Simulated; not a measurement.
**VPt: strain energy, fitted**

VPt, P4/mmm, a = 2.671 Å, c = 3.862 Å. The structure is a COD entry; whether it is the stable form wasn't checked. The program: PBEsol, PAW, 420 eV, Γ-centred 16×16×12 mesh on 2 atoms, Gaussian smearing 0.10 eV; no spin polarisation. Series: strain along c alone, the other axes held, atoms fixed by symmetry; x is the strain in per cent. y is the free energy over the unstrained cell, V0 = 13.775 Å³/atom.

```tsv
x (%)	y (meV/atom)
-6.0	?
-4.0	33.47
-2.0	7.96
0.0	0.00
2.0	7.40
4.0	28.64
6.0	62.30
```

Problem. Fit y = c2 x² + c3 x³ to the other rows, turn c2 into a modulus, and predict the missing energy.

Solution. Least squares on the rows shown. y = 1.9442 x² − 0.035925 x³. In eV per unit strain² c2 is 19.44; this is C33 with relaxed ions (E = ½ C33 V0 ε²): 2 × 19.44 × 160.2 / (13.775) = 452 GPa. At x = -6.0 the fit asked for gives 77.75 meV/atom. The run gave 78.60 meV/atom, so the fit is 0.85 meV/atom too low, 1.1 % of the span of the series, against an rms of 0.11 meV/atom on the fitted rows. The row lies outside the fitted range. With a term in x⁴ added, a fit to the same known rows predicts 78.64 meV/atom, so most of the miss is curvature that the known rows already hold.

Spin–orbit coupling is left out, which can shift energies with elements as heavy as these.

Cost: 7 of the runs behind this (PBEsol single point; inputs of 2 atoms) took 8.8 to 9.3 s of wall time each (median 9 s), on one thread (processor not recorded). Launch command: `dft run input.yaml --threads 1 --pin off --max-ram 1331MiB --backend cpu --events-out ev --progress --plain --runs-dir out`. The program was a development build.
